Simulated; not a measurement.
Phonons of YN (rock salt) at Γ, L = (0.5, 0.0, 0.0), X = (0.5, 0.5, 0.0).

YN (rock salt)

```
YN
1.0
    0.00000     2.45292     2.45292
    2.45292     0.00000     2.45292
    2.45292     2.45292     0.00000
N Y
1 1
Direct
  0.00000   0.00000   0.00000
  0.50000   0.50000   0.50000
```

All values below come from PBE (plane waves to 420 eV, PAW, scalar-relativistic). Harmonic phonons by density-functional perturbation theory on a 12×12×12 k mesh, in cm⁻¹; i marks imaginary ones, q is in fractions of the reciprocal vectors of the cell shown, and the three acoustic modes at Γ are left out. The non-analytic (LO-TO) term is not included, so polar modes at Γ have their transverse values. YN is run without spin polarisation. YN was relaxed with its symmetry unable to fall.

| q | wavenumbers (cm⁻¹) |
|---|---|
| Γ | 169 (×3) |
| L = (0.5, 0.0, 0.0) | 133 (×2), 301, 366 (×2), 545 |
| X = (0.5, 0.5, 0.0) | 156 (×2), 221, 278 (×2), 437 |

The structure shows no imaginary mode at these points (lowest 133 cm⁻¹ at L = (0.5, 0.0, 0.0)); other wave vectors were not tested.

Highest mode: 545 cm⁻¹ at L = (0.5, 0.0, 0.0).
